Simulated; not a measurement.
CsCuF4:
Space group I4/mcm (No. 140); a = 6.2018 Å, b = 6.2018 Å, c = 12.2651 Å, α = 90.00°, β = 90.00°, γ = 90.00°

| atom | site | symmetry | x | y | z |
|---|---|---|---|---|---|
| Cs | 4a | 422 | 0.0000 | 0.0000 | 0.2500 |
| Cu | 4d | m.mm | 0.0000 | 0.5000 | 0.0000 |
| F | 16l | ..m | 0.1415 | 0.3585 | 0.1005 |
(The calculation used a cell of 12 atoms; values per cell refer to that cell.)

Relaxed at zero pressure with the unnamed program at the r²SCAN level (PAW).

### Question
The volume is lowered by 3 % and shape and atoms relax at that volume. What pressure results, and how do the axes share the change?

### Answer
0.5 GPa; a -1.9 %, b -1.9 %, c 0.8 %; the energy rises by 1 meV/atom.

### Question
The gap sampled on the k-mesh is 2.07 eV before. And after?

### Answer
2.06 eV.

### Question
Give the new structure.

### Answer

Space group I4/mcm (No. 140); a = 6.0842 Å, b = 6.0842 Å, c = 12.3615 Å, α = 90.00°, β = 90.00°, γ = 90.00°

```json
[
 {"atom": "Cs", "site": "4a", "symmetry": "422", "x": "0.0000", "y": "0.0000", "z": "0.2500"},
 {"atom": "Cu", "site": "4d", "symmetry": "m.mm", "x": "0.0000", "y": "0.5000", "z": "0.0000"},
 {"atom": "F", "site": "16l", "symmetry": "..m", "x": "0.1443", "y": "0.3557", "z": "0.0996"}
]
```

The phase is kept; no other phase was compared at this pressure.

The first step of the workflow began from a Materials Project structure, measured or hypothetical; the Crystallography Open Database copy checked does not list it. Whether it is the stable phase at ambient conditions was not checked. The r²SCAN relaxation kept the symmetry of its start; its stability against distortions is not shown here. No spin polarisation was allowed. No Hubbard U is applied. Scalar-relativistic: spin–orbit coupling is off unless named, which matters more the heavier the elements.

Potentials: the later of the program's two PAW sets.
